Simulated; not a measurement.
Formation energies at 0 K from DFT-PBE with PAW potentials, against the elements in the same set-up, with no fitted corrections:

```csv
phase,ΔH_f (eV/atom)
"YGe, Cmcm (Ge on 4c, Y on 4c)",-0.906
"Y3Ge, Fm-3m (Ge on 4a, Y on 4b, Y on 8c)",-0.092
"Y5Ge4, Pnma (Pearson symbol oP36)",-0.897
"Y2Ge, P4/nmm (Y on 2a, Y on 2c, Ge on 2c)",-0.643
```

Problem. Is Y2Ge, P4/nmm (Y on 2a, Y on 2c, Ge on 2c) stable against these phases and the elements?

Solution. The lowest competing mixture is 0.75 Y5Ge4 + 0.25 Y (fractions of atoms) at -0.673 eV/atom, so it lies 30 meV/atom above it and would decompose. The full set behind this holds at least three quarters of the ordered compounds of these elements in the selection from the Crystallography Open Database that was checked; others could only raise this distance, not make Y2Ge stable.

Constructed cells (a structure type filled with these elements, in neither database checked): Y2Ge, P4/nmm (Y on 2a, Y on 2c, Ge on 2c); Y3Ge, Fm-3m (Ge on 4a, Y on 4b, Y on 8c). Built on a structure type that need not be the filed one of that space group: YGe, Cmcm (Ge on 4c, Y on 4c). Standing as an ambient phase not checked: YGe, Cmcm (Ge on 4c, Y on 4c); Y5Ge4, Pnma (Pearson symbol oP36). All cells were relaxed under the symmetry of their starts (and spin orders); stability against distortions was not tested throughout. Rows with no word on spin ran without spin polarisation. Spin–orbit coupling is left out wherever it is not named.

Potentials: the later of the program's two PAW sets.

Formation energies count from the lowest solids of the elements computed at the same level, not from gases.
